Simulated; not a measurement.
Crystals of one structure type (zinc blende) and one family of elements, relaxed and computed with an electronic-structure code at the PBEsol level (PAW).

| crystal | gap (eV) | ε∞ |
|---|---|---|
| GaAs | 0.42 | 14.3 |
| InP | 0.57 | 11.6 |
| AlSb | 1.14 | 11.8 |
| AlAs | 1.34 | 9.52 |
| AlP | 1.45 | 8.30 |
| AlN | 3.19 | ? |
| BN | 4.30 | 4.63 |

Task: Fit a straight line to ln ε∞ against ln E_g and predict the withheld value.

Result: Least squares on the 6 shown rows: ln ε∞ = -0.46 × ln E_g + (2.310), with a scatter of 12 %. For AlN this gives 5.91. The run itself gave 4.65, outside the scatter: the line misses something about this case.

All cells were relaxed under the symmetry of their starts (and spin orders); stability against distortions was not tested throughout. Scalar-relativistic: spin–orbit coupling is off unless named, which matters more the heavier the elements.

Potentials: the later of the program's two PAW sets.
